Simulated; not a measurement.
**GeS: from a starting cell to a relaxed one**

The start is a generated cell, GeS built in the AFLOW prototype AB_oP8_62_c_c (B16, as in GeS). A full variable-cell relaxation at zero pressure is run with PBEsol (plane waves to 420 eV, PAW, scalar-relativistic). The first steps use a coarse 3×6×6 k-mesh.

Input geometry:
```yaml
crystal:
  lattice:
    - [10.50257, 0.00000, 0.00000]
    - [0.00000, 3.66884, 0.00000]
    - [0.00000, 0.00000, 4.32400]
  atoms:
    - { symbol: Ge, position: [0.37500, 0.25000, 0.33300] }
    - { symbol: Ge, position: [0.87500, 0.25000, 0.16700] }
    - { symbol: Ge, position: [0.62500, 0.75000, 0.66700] }
    - { symbol: Ge, position: [0.12500, 0.75000, 0.83300] }
    - { symbol: S, position: [0.13900, 0.25000, 0.38900] }
    - { symbol: S, position: [0.63900, 0.25000, 0.11100] }
    - { symbol: S, position: [0.86100, 0.75000, 0.61100] }
    - { symbol: S, position: [0.36100, 0.75000, 0.88900] }
```

Problem. How large is the pressure on the unrelaxed cell, and of which sign?

Solution. -5.0 GPa (negative: the cell is under tension).

Problem. How does the volume change?

Solution. -6.0 %, from 20.83 to 19.57 Å³/atom.

Problem. How do the shortest distances between atoms change?

Solution. The closest pairs of elements (up to four, under 3.6 Å), start → end: Ge–S 2.49 → 2.45 Å; Ge–Ge 3.51 → 3.22 Å; S–S 3.58 → 3.48 Å.

Problem. What band gap does the relaxed structure have at this level?

Solution. 0.84 eV, indirect (valence top at 67 % of the way from Γ to Z, conduction bottom at Γ) (no spin-orbit coupling).

The space group stays Pnma (No. 62) (the run could not lower it); the end is AFLOW prototype AB_oP8_62_c_c (B29, as in SnS), with 8 atoms in the primitive cell. Final values are on a 4×9×8 k-mesh of the relaxed cell. No spin polarisation in the result.

The run could not lose the symmetry of its start; a randomly shaken copy of 8 atoms returns to this structure.

The first start was generated by placing the elements on the sites of a structure type. A measured structure of GeS has the same space group, Pnma (No. 62); the sites were not compared with it.
